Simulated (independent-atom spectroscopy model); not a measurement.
**X-ray reflectivity of TiO₂ / InSb / In / Si**

Calculated: specular X-ray reflectivity by Parratt recursion with Névot-Croce roughness and Henke factors; no beam divergence or background; θ is the grazing angle of incidence, not 2θ. Photon energy 8047.8 eV; layers from the top.

```
layer  density (g/cm³)  thickness (nm)  roughness of its top (nm)
 TiO₂             4.09            44.7                       0.85
 InSb             5.41            43.8                       0.45
   In             6.95            3.44                       0.36
   Si             2.33       substrate                       0.77
```

(θ (°), log₁₀ R): (0.060, -0.01), (0.070, -0.01), (0.080, -0.01), (0.090, -0.01), (0.100, -0.02), (0.110, -0.02), (0.120, -0.02), (0.130, -0.02), (0.140, -0.03), (0.150, -0.03), (0.160, -0.03), (0.170, -0.03), (0.180, -0.04), (0.190, -0.04), (0.200, -0.04), (0.210, -0.05), (0.220, -0.05), (0.230, -0.06), (0.240, -0.07), (0.250, -0.08), (0.260, -0.09), (0.270, -0.12), (0.280, -0.17), (0.290, -0.34), (0.300, -0.60), (0.310, -0.56), (0.320, -0.88), (0.330, -1.21), (0.340, -1.02), (0.350, -1.04), (0.360, -1.17), (0.370, -1.26), (0.380, -1.72), (0.390, -1.61), (0.400, -1.41), (0.410, -1.63), (0.420, -1.63), (0.430, -1.49), (0.440, -1.76), (0.450, -2.46)

The reflectivity stays below one half from 0.29° on. Away from its ends the grid shows 4 minima deeper than 0.02 in log₁₀ R, and log₁₀ R is -2.5 at 0.45°.
